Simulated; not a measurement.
A starting guess for BeS:

```yaml
crystal:
  lattice:
    - [0.00000, 2.18559, 2.18559]
    - [2.18559, 0.00000, 2.18559]
    - [2.18559, 2.18559, 0.00000]
  atoms:
    - { symbol: S, position: [0.00000, 0.00000, 0.00000] }
    - { symbol: Be, position: [0.50000, 0.50000, 0.50000] }
```

What pressure does the unnamed program at the PBE level (PAW) find here?

25.7 GPa.

Cell and atoms are relaxed under the start's symmetry. What changes?

The volume grows by 18.7 % and the energy changes by -137 meV/atom; space group Fm-3m. Structure at the end of this first relaxation, on a 9×9×9 k-mesh:
```yaml
crystal:
  lattice:
    - [0.00000, 2.31441, 2.31441]
    - [2.31441, 0.00000, 2.31441]
    - [2.31441, 2.31441, 0.00000]
  atoms:
    - { symbol: S, position: [0.00000, 0.00000, 0.00000] }
    - { symbol: Be, position: [0.50000, 0.50000, 0.50000] }
```

A made-up cell: these elements were put on the sites of a structure type; neither database checked (COD, Materials Project) lists it. COD files the formula under space group No. 216, so this cell is another polymorph or a model. Its standing as an ambient phase is unchecked. Symmetry was held in the PBE relaxation; its stability against distortions is not shown here.

Potentials: the later of the program's two PAW sets.
